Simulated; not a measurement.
Ru (fcc (Cu type), space group No. 225) at seven volumes, PBEsol (plane waves, PAW), scaled uniformly. One row is withheld.

| V (Å³/atom) | P (GPa) |
|---|---|
| 12.173 | 40.28 |
| 12.574 | 24.48 |
| 12.976 | ? |
| 13.377 | 0.00 |
| 13.778 | -9.40 |
| 14.180 | -17.28 |
| 14.581 | -23.88 |

Task: Fit the shown pressures and predict the withheld one.

Result: P = (3/2)B₀(x^(7/2) − x^(5/2))[1 + (3/4)(B′ − 4)(x − 1)] with x = (V₀/V)^(2/3). Least squares on the six rows gives V₀ = 13.377 Å³/atom, B₀ = 341 GPa, B′ = 4.79. At V = 12.976, x = 1.0205 and P = 11.16 GPa. The run itself gave 11.19 GPa.

Space group Fm-3m (fcc (Cu type)). The workflow started from an entry of the Crystallography Open Database (COD), which files this formula under 2 space groups. It is not the phase usual at ambient conditions (space group No. 194). Symmetry was held in the PBEsol relaxation; whether a distortion lowers the energy is not shown. No spin polarisation was allowed.

Potentials: the later of the program's two PAW sets.
